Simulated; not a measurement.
Input:

C (space group R-3m)

```
C
1.0
    1.22764     0.70878     3.34924
   -1.22764     0.70878     3.34924
    0.00000    -1.41755     3.34924
C
2
Direct
  0.33335   0.33335   0.33335
  0.66665   0.66665   0.66665
```

Scan: atom 1 (C, nearest neighbour C at 1.418 Å; its periodic images, 2.5 Å or more away, move with it) is displaced along Cartesian z, direction (0.000, 0.000, 1.000) in Cartesian axes, by s. The other atoms stay.

Level of theory: r2SCAN+rVV10 (plane waves to 500 eV, PAW, scalar-relativistic). k mesh 13×13×13 (Γ-centred), Fermi-Dirac smearing 0.05 eV. Energies are smeared free energies. C was relaxed with its symmetry unable to fall. The relaxation of C began in C2/m and ended in this group. This is rhombohedral (ABC-stacked) graphite, and the move takes the atom out of its layer. ΔE is measured from the undisplaced structure.

The scan covers s from -0.280 to 0.280 Å in 11 points.

**Question.** What is the force constant k = d²E/ds² of this move at s = 0?

**Answer.** 17.2 eV/Å².

**Question.** With two atoms in the cell this is the zone-centre optical mode. What wavenumber follows?

**Answer.** 882 cm⁻¹.

(For displaced atoms, the force is minus the slope of the energy, and its curvature is a force constant, which sets phonon frequencies.)
